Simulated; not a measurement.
Task: Zr2Cu (MoSi2 or CaC2 type, I4/mmm) is relaxed with plane-wave PAW LDA. What lattice parameters of the conventional cell result?

Result: a = 3.158 Å, c = 10.923 Å.

Task: Give the free coordinates with the occupied sites.

Result: In one choice of origin and axes:

| atom | site | symmetry | x | y | z |
|---|---|---|---|---|---|
| Zr | 4e | 4mm | 0.0000 | 0.0000 | 0.3470 |
| Cu | 2a | 4/mmm | 0.0000 | 0.0000 | 0.0000 |

The first step of the workflow began from a Materials Project structure, measured or hypothetical; the Crystallography Open Database files this formula in space group No. 139, but the cells were not matched. Whether it is the stable phase at ambient conditions was not checked. The LDA relaxation kept the symmetry of its start; its stability against distortions is not shown here. No spin polarisation was allowed. Axis ratios of metals converge slowly with the k-mesh, so a and c are less sure than the volume.

Potentials: the later of the program's two PAW sets.
